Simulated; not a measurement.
Cs₂O₂:
```
Cs2O2
1.0
   -2.18927     3.29334     3.82276
    2.18927    -3.29334     3.82276
    2.18927     3.29334    -3.82276
Cs O
2 2
Cartesian
  0.00000   0.00000   1.96632
  0.00000   0.00000   5.67920
  0.00000   4.04792   0.00000
  0.00000   2.53876   0.00000
```

Relaxed with PBE. Special points in fractions of this cell's reciprocal vectors: Γ (0.000, 0.000, 0.000); X (0.500, 0.500, -0.500); F2 (0.332, 0.668, -0.332); Σ0 (-0.332, 0.332, 0.332); Y0 (0.436, -0.436, 0.436); U0 (0.564, 0.436, -0.436); R (0.000, 0.500, 0.000); W (0.250, 0.250, 0.250); S (0.500, 0.000, 0.000); T (0.000, 0.000, 0.500).

Problem. List the band energies nearest the valence-band maximum at these points for DFT-PBE with PAW potentials.

Solution. In eV from the valence-band maximum; about four levels below and three above (degenerate sets whole), none deeper than 8.9 eV; points with the same levels are listed once.

```csv
k,below,above
Γ,-3.75 -3.74 -0.62 0.00,1.77 2.18 2.93
X,-3.89 -3.48 -0.52 -0.38,2.12 3.57 3.65
F2,-3.46 -3.41 -0.56 -0.52,2.64 3.61 4.18
Y0,-3.87 -3.50 -0.52 -0.38,2.16 3.32 3.72
R,-3.39 -3.32 -0.68 -0.36,2.75 3.46 4.85
W,-3.42 -3.33 -0.71 -0.57,3.07 3.23 3.52
S,-3.74 -3.59 -0.46 -0.37,2.45 3.76 3.89
T,-3.46 -3.34 -0.70 -0.62,2.65 2.93 3.37
```

Space group Immm. The workflow started from a Materials Project entry (that database holds measured and hypothetical structures alike); the Crystallography Open Database copy checked does not list it. Its standing as an ambient phase is unchecked. Symmetry was held in the PBE relaxation; its stability against distortions is not shown here. Scalar-relativistic: spin–orbit coupling is off unless named, which matters more the heavier the elements.

Potentials: the later of the program's two PAW sets.
